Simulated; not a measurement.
Task: Each is relaxed and computed with PBEsol (plane waves, PAW). Which is the only one with a gap?
A. Fe3Ge2, P-3m1 (Fe on 2d, Fe on 1a, Ge on 2d)
B. GeSe2, I-42d (Ge on 4a, Se on 8d)
C. MnGe, rock salt
D. SiGe, P-6m2 (Ge on 1a, Si on 1f)

Result: B, GeSe2, I-42d (Ge on 4a, Se on 8d). GeSe2: gap 1.34 eV (indirect); Fe3Ge2: metal; MnGe: metal; SiGe: metal. Spin orders computed, not proven ground states: Fe3Ge2, P-3m1 (Fe on 2d, Fe on 1a, Ge on 2d) antiferromagnetic; MnGe, rock salt ferromagnetic. Constructed cells (a structure type filled with these elements, in neither database checked): MnGe, rock salt; SiGe, P-6m2 (Ge on 1a, Si on 1f). Standing as an ambient phase not checked: GeSe2, I-42d (Ge on 4a, Se on 8d); Fe3Ge2, P-3m1 (Fe on 2d, Fe on 1a, Ge on 2d). Unstable at this level: MnGe, rock salt. All cells were relaxed under the symmetry of their starts (and spin orders); stability against distortions was not tested throughout. Spin–orbit coupling is left out wherever it is not named.

Potentials: the later of the program's two PAW sets.
